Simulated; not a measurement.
SiC2N4 in space group Pn-3m (No. 224; Si on 2a, C on 4c, N on 8e) at seven volumes, DFT-r²SCAN with PAW potentials, atoms relaxed at each in a fixed cubic cell. One row is withheld.

| V (Å³/atom) | P (GPa) | gap on the k-mesh (eV) |
|---|---|---|
| 19.042 | 12.61 | 4.83 |
| 19.670 | 7.77 | 4.88 |
| 20.297 | 3.59 | 4.89 |
| 20.925 | 0.00 | 4.82 |
| 21.553 | -3.12 | 4.76 |
| 22.181 | -5.79 | 4.70 |
| 22.808 | ? | ? |

**Question.** Fit the shown pressures and predict the withheld one.

**Answer.** P = (3/2)B₀(x^(7/2) − x^(5/2))[1 + (3/4)(B′ − 4)(x − 1)] with x = (V₀/V)^(2/3). Least squares on the six rows gives V₀ = 20.924 Å³/atom, B₀ = 111 GPa, B′ = 3.91. At V = 22.808, x = 0.9441 and P = -8.09 GPa. The run itself gave -8.09 GPa.

**Question.** Do the same for the gap.

**Answer.** A parabola in y = ln(V/V₀) gives E_g = 4.84 + (-1.6)y + (-17)y² eV; at y = 0.0862 that is 4.58 eV. The run gave 4.64 eV, so this parabola does not carry over to the larger volume; the band edges may move to other bands or points within the range.

The workflow started from a Materials Project entry (that database holds measured and hypothetical structures alike); the Crystallography Open Database files this formula in space group No. 224, but the cells were not matched. Its standing as an ambient phase is unchecked. The cell was relaxed with r²SCAN under the symmetry of its start; its stability against distortions is not shown here.

Potentials: the later of the program's two PAW sets.
